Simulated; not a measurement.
# Is this ScSi₂ stable against decomposition?

The calculation used DFT PBE, scalar-relativistic, plane waves, PAW. All cells share a 420 eV cutoff and Γ-centred k meshes spaced at most about 0.3 Å⁻¹ (about 0.25 or finer for metals, 2π included). No spin polarisation.

The zero of energy is the elements' standard structures at the same level; no fitted shifts are applied.

All energies are static (0 K, no zero-point motion).

The competitors are the elements and 3 reference phases of this chemical system (from databases or known types: Sc5Si3, ScSi, ScSi2), relaxed at the same level; other known phases may be missing.

The candidate was reached from: a relaxed cell, shaken at random and relaxed again.

```xyz
3
Lattice="1.8664 -3.7902 0.0000 1.8664 3.7902 0.0000 0.0000 0.0000 3.6673" Properties=species:S:1:pos:R:3 pbc="T T T"
Sc    0.0000    0.0000    0.0000
Si    1.8664    1.1933    1.8336
Si    1.8664   -1.1933    1.8336
```

The lowest competing mixture at this composition:

```csv
phase,space group,source,share of atoms,ΔE_f (eV/atom)
Si,-,element,0.3333,-0.0007
ScSi,Cmcm (No. 63),Materials Project,0.6667,-0.839
```

The lowest database cell of Si (-0.0007) lies slightly below the reference, hence the non-zero entry.

Question: What are the hull's energy here, the candidate's formation energy and its margin?

Answer: The hull lies at -0.560 eV/atom, the weighted sum of the last column. The candidate has -0.395 eV/atom, which is 165 meV/atom above it (164 meV/atom from unrounded values). The guess has relaxed into a known cell: it matches a COD cell. It is metastable at best. Whether it is a true minimum wasn't tested by phonons. It holds Si–Si nets (shortest 2.34 Å).
